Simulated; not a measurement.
FeO, in the lowest of the structures calculated here: Fm-3m (No. 225), cF8, rock salt type; a = 4.2645 Å, b = 4.2645 Å, c = 4.2645 Å, α = 90.00°, β = 90.00°, γ = 90.00°; O 4a (0.000, 0.000, 0.000); Fe 4b (0.500, 0.500, 0.500). All values below come from r2SCAN (plane waves to 500 eV, PAW, scalar-relativistic). Element references, the lowest calculated here: Fe (Im-3m, ferromagnetic), O (C2/m, ferromagnetic, forced by one molecule a cell; α-O2 is antiferromagnetic); gases are represented by their molecular solids.

Total energies (eV/atom, σ → 0; comparable only within this code, potentials and settings):

```
phase        E (eV/atom)
-----------  -----------
FeO (Fm-3m)    -2527.157
Fe (Im-3m)     -4485.892
O (C2/m)        -566.007
```

Q: What is the formation energy of this Fm-3m form of FeO from the elements?

A: E_f = -2527.157 − [1 × (-4485.892) + 1 × (-566.007)] / 2 = -1.21 eV/atom (-2.4 eV per formula unit).

Static energies, no anion corrections, no zero-point energy. Values are rounded to 0.01 eV/atom. Spin state reached: ferromagnetic (net 2.00 μB/atom); other spin orders were not run from this start. r2SCAN tends to overstate moments in metals. Real FeO is an antiferromagnetic insulator. No Hubbard U is applied. A magnetic insulating state can be missed without it.
